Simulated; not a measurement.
Geometry optimisation: input, command and trajectory.

```yaml
crystal:
  lattice:
    - [5.6, 0.0, 0.0]
    - [0.0, 11.02, 0.0]
    - [0.0, 0.0, 4.239]
  atoms:
    - { symbol: In, position: [0.34, 0.15, 0.5] }
    - { symbol: In, position: [0.66, 0.85, 0.5] }
    - { symbol: In, position: [0.16, 0.65, 0.5] }
    - { symbol: In, position: [0.84, 0.35, 0.5] }
    - { symbol: In, position: [0.0, 0.0, 0.0] }
    - { symbol: In, position: [0.5, 0.5, 0.0] }
    - { symbol: Pd, position: [0.09, 0.23, 0.0] }
    - { symbol: Pd, position: [0.91, 0.77, 0.0] }
    - { symbol: Pd, position: [0.41, 0.73, 0.0] }
    - { symbol: Pd, position: [0.59, 0.27, 0.0] }
    - { symbol: Pd, position: [0.5, 0.0, 0.0] }
    - { symbol: Pd, position: [0.0, 0.5, 0.0] }
    - { symbol: Pd, position: [0.32, 0.39, 0.5] }
    - { symbol: Pd, position: [0.68, 0.61, 0.5] }
    - { symbol: Pd, position: [0.18, 0.89, 0.5] }
    - { symbol: Pd, position: [0.82, 0.11, 0.5] }
basis:
  ecutwfc: 420
kpoints:
  mp_grid: { grid: [4, 2, 4] }
hamiltonian:
  xc: pbe
scf:
  occupations: { method: gaussian, width: 0.1 }
  lower_state_search: "off"
output:
  forces: true
  stress: true
  eigenvalues: true
relax:
  adjacent_minimum: "off"
  f_tol: 0.04
  max_steps: 70
  cell: { stress_tol: 0.4 }
```

```bash
dft run input.yaml --threads 4 --pin off --max-ram 10240MiB --backend cpu --events-out ev --progress --plain --runs-dir out
```

Method: DFT PBE, scalar-relativistic, plane waves, PAW.

Of 5 frames 5 are shown, positions in Å and forces in eV/Å; the SCF threshold varies from step to step. Steps run on the plane waves of an earlier cell, with a Pulay correction in the pressure. The basis is chosen afresh for the last frame, the zero of the energies, and at times for earlier ones too; energy and pressure step there, also at an unchanged geometry.

```xyz
16
Lattice="5.6000 0.0000 0.0000 0.0000 11.0200 0.0000 0.0000 0.0000 4.2390" Properties=species:S:1:pos:R:3:forces:R:3 pbc="T T T" step=1 free_energy_over_end_meV_per_atom=59.62 pressure_GPa=9.96
In    1.9040    1.6530    2.1195    0.2879   -0.8575    0.0000
In    3.6960    9.3670    2.1195   -0.2879    0.8575    0.0000
In    0.8960    7.1630    2.1195   -0.2879   -0.8575    0.0000
In    4.7040    3.8570    2.1195    0.2879    0.8575    0.0000
In    0.0000    0.0000    0.0000    0.0000    0.0000    0.0000
In    2.8000    5.5100    0.0000    0.0000    0.0000    0.0000
Pd    0.5040    2.5346    0.0000   -0.0278    1.1677    0.0000
Pd    5.0960    8.4854    0.0000    0.0278   -1.1677    0.0000
Pd    2.2960    8.0446    0.0000    0.0278    1.1677    0.0000
Pd    3.3040    2.9754    0.0000   -0.0278   -1.1677    0.0000
Pd    2.8000    0.0000    0.0000    0.0000    0.0000    0.0000
Pd    0.0000    5.5100    0.0000    0.0000    0.0000    0.0000
Pd    1.7920    4.2978    2.1195   -0.4826    0.3343    0.0000
Pd    3.8080    6.7222    2.1195    0.4826   -0.3343    0.0000
Pd    1.0080    9.8078    2.1195    0.4826    0.3343    0.0000
Pd    4.5920    1.2122    2.1195   -0.4826   -0.3343    0.0000
16
Lattice="5.8730 0.0000 0.0000 0.0000 11.4195 0.0000 0.0000 0.0000 4.3860" Properties=species:S:1:pos:R:3:forces:R:3 pbc="T T T" step=2 free_energy_over_end_meV_per_atom=29.35 pressure_GPa=-6.53
In    1.9951    1.6373    2.1930   -0.0230    0.0580    0.0000
In    3.8778    9.7821    2.1930    0.0230   -0.0580    0.0000
In    0.9413    7.3470    2.1930    0.0230    0.0580    0.0000
In    4.9316    4.0724    2.1930   -0.0230   -0.0580    0.0000
In    0.0000    0.0000    0.0000    0.0000    0.0000    0.0000
In    2.9365    5.7097    0.0000    0.0000    0.0000    0.0000
Pd    0.5263    2.7332    0.0000   -0.0794    0.1415    0.0000
Pd    5.3466    8.6862    0.0000    0.0794   -0.1415    0.0000
Pd    2.4101    8.4429    0.0000    0.0794    0.1415    0.0000
Pd    3.4628    2.9765    0.0000   -0.0794   -0.1415    0.0000
Pd    2.9365    0.0000    0.0000    0.0000    0.0000    0.0000
Pd    0.0000    5.7097    0.0000    0.0000    0.0000    0.0000
Pd    1.8107    4.4660    2.1930    0.0421   -0.0044    0.0000
Pd    4.0622    6.9535    2.1930   -0.0421    0.0044    0.0000
Pd    1.1257   10.1757    2.1930   -0.0421   -0.0044    0.0000
Pd    4.7472    1.2438    2.1930    0.0421    0.0044    0.0000
16
Lattice="5.7648 0.0000 0.0000 0.0000 11.3025 0.0000 0.0000 0.0000 4.2895" Properties=species:S:1:pos:R:3:forces:R:3 pbc="T T T" step=3 free_energy_over_end_meV_per_atom=3.00 pressure_GPa=-1.43
In    1.8849    1.6009    2.1448    0.0344    0.0619    0.0000
In    3.8799    9.7016    2.1448   -0.0344   -0.0619    0.0000
In    0.9975    7.2521    2.1448   -0.0344    0.0619    0.0000
In    4.7673    4.0504    2.1448    0.0344   -0.0619    0.0000
In    0.0000    0.0000    0.0000    0.0000    0.0000    0.0000
In    2.8824    5.6513    0.0000    0.0000    0.0000    0.0000
Pd    0.4471    2.7289    0.0000   -0.0806    0.1289    0.0000
Pd    5.3177    8.5737    0.0000    0.0806   -0.1289    0.0000
Pd    2.4353    8.3801    0.0000    0.0806    0.1289    0.0000
Pd    3.3295    2.9224    0.0000   -0.0806   -0.1289    0.0000
Pd    2.8824    0.0000    0.0000    0.0000    0.0000    0.0000
Pd    0.0000    5.6513    0.0000    0.0000    0.0000    0.0000
Pd    1.7450    4.4010    2.1448    0.0224   -0.0052    0.0000
Pd    4.0198    6.9015    2.1448   -0.0224    0.0052    0.0000
Pd    1.1374   10.0523    2.1448   -0.0224   -0.0052    0.0000
Pd    4.6275    1.2502    2.1448    0.0224    0.0052    0.0000
16
Lattice="5.7560 0.0000 0.0000 0.0000 11.3258 0.0000 0.0000 0.0000 4.2379" Properties=species:S:1:pos:R:3:forces:R:3 pbc="T T T" step=4 free_energy_over_end_meV_per_atom=0.40 pressure_GPa=-0.05
In    1.8525    1.6105    2.1189    0.0021    0.0165    0.0000
In    3.9035    9.7153    2.1189   -0.0021   -0.0165    0.0000
In    1.0255    7.2734    2.1189   -0.0021    0.0165    0.0000
In    4.7305    4.0524    2.1189    0.0021   -0.0165    0.0000
In    0.0000    0.0000    0.0000    0.0000    0.0000    0.0000
In    2.8780    5.6629    0.0000    0.0000    0.0000    0.0000
Pd    0.3791    2.7592    0.0000   -0.0094    0.0124    0.0000
Pd    5.3769    8.5665    0.0000    0.0094   -0.0124    0.0000
Pd    2.4989    8.4221    0.0000    0.0094    0.0124    0.0000
Pd    3.2571    2.9036    0.0000   -0.0094   -0.0124    0.0000
Pd    2.8780    0.0000    0.0000    0.0000    0.0000    0.0000
Pd    0.0000    5.6629    0.0000    0.0000    0.0000    0.0000
Pd    1.7212    4.4073    2.1189   -0.0095    0.0005    0.0000
Pd    4.0347    6.9185    2.1189    0.0095   -0.0005    0.0000
Pd    1.1567   10.0702    2.1189    0.0095    0.0005    0.0000
Pd    4.5992    1.2556    2.1189   -0.0095   -0.0005    0.0000
16
Lattice="5.7560 0.0000 0.0000 0.0000 11.3258 0.0000 0.0000 0.0000 4.2379" Properties=species:S:1:pos:R:3:forces:R:3 pbc="T T T" step=5 free_energy_over_end_meV_per_atom=0.00 pressure_GPa=-0.08
In    1.8525    1.6105    2.1189    0.0024    0.0164    0.0000
In    3.9035    9.7153    2.1189   -0.0024   -0.0164    0.0000
In    1.0255    7.2734    2.1189   -0.0024    0.0164    0.0000
In    4.7305    4.0524    2.1189    0.0024   -0.0164    0.0000
In    0.0000    0.0000    0.0000    0.0000    0.0000    0.0000
In    2.8780    5.6629    0.0000    0.0000    0.0000    0.0000
Pd    0.3791    2.7592    0.0000   -0.0096    0.0122    0.0000
Pd    5.3769    8.5665    0.0000    0.0096   -0.0122    0.0000
Pd    2.4989    8.4221    0.0000    0.0096    0.0122    0.0000
Pd    3.2571    2.9036    0.0000   -0.0096   -0.0122    0.0000
Pd    2.8780    0.0000    0.0000    0.0000    0.0000    0.0000
Pd    0.0000    5.6629    0.0000    0.0000    0.0000    0.0000
Pd    1.7212    4.4073    2.1189   -0.0096    0.0005    0.0000
Pd    4.0347    6.9185    2.1189    0.0096   -0.0005    0.0000
Pd    1.1567   10.0702    2.1189    0.0096    0.0005    0.0000
Pd    4.5992    1.2556    2.1189   -0.0096   -0.0005    0.0000
```

It took 41 s on 4 threads of Intel(R) Xeon(R) 6975P-C (Granite Rapids), on a shared host, peak memory 1.5 GiB.

The k mesh is coarse.